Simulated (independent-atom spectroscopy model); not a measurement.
Monte Carlo simulation with 6000 electron tracks, free-atom Dirac elastic cross sections and the Joy-Luo stopping power; no straggling, secondaries or channelling. Densities come from database cells, mostly DFT-relaxed, and some compounds are hypothetical. Beam energy 2 keV, normal incidence.

Question: Which material comes closest to a target of 0.29 for backscatter coefficient?
A. La₂Ti₂ZnO₈ (5.312 g/cm³)
B. Hf₉NiW₄ (14.27 g/cm³)
C. NdAlSi (5.085 g/cm³)
D. ScOF (3.861 g/cm³)

Answer: A. The values are ScOF 0.21; La₂Ti₂ZnO₈ 0.28; NdAlSi 0.33; Hf₉NiW₄ 0.43.

Cost: 4 timed runs behind this (inputs of 6 to 28 atoms) needed 0.62 to 2.1 s of wall time each, on one thread of Intel Xeon at 2.6 GHz (Ice Lake). The hosts were shared, so the times are rough.
